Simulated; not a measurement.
Monolayer SnS2 (1T, P-3m1 in the vacuum cell, 3 atoms) under equal strain ε along x and y, atoms relaxed, PBE (plane waves, PAW). Strained cells keep size and symmetry, so buckling is not allowed; words on stability below refer to the unstrained layer.

```tsv
ε (%)	tension xx (N/m)	gap on the k-mesh (eV)
-4	-4.20	1.44
-2	-1.90	1.53
0	0.00	1.57
2	?	?
4	2.83	1.56
```

Task: Fit the shown tensions and predict the withheld one.

Result: A parabola gives σ = 0.01 + 87.8ε + (-435)ε² N/m, whose slope estimates C11 + C12. At ε = 0.02 that is 1.59 N/m. The run itself gave 1.56 N/m.

Task: Do the same for the gap, with a straight line.

Result: E_g = 1.53 + (1.34)ε eV gives 1.56 eV. The run gave 1.61 eV, so a line does not hold over the range.

A layer that has been made, often on a substrate. Symmetry was held in the PBE relaxation; its stability against distortions is not shown here. Scalar-relativistic: spin–orbit coupling is off unless named, which matters more the heavier the elements.

Potentials: the later of the program's two PAW sets.
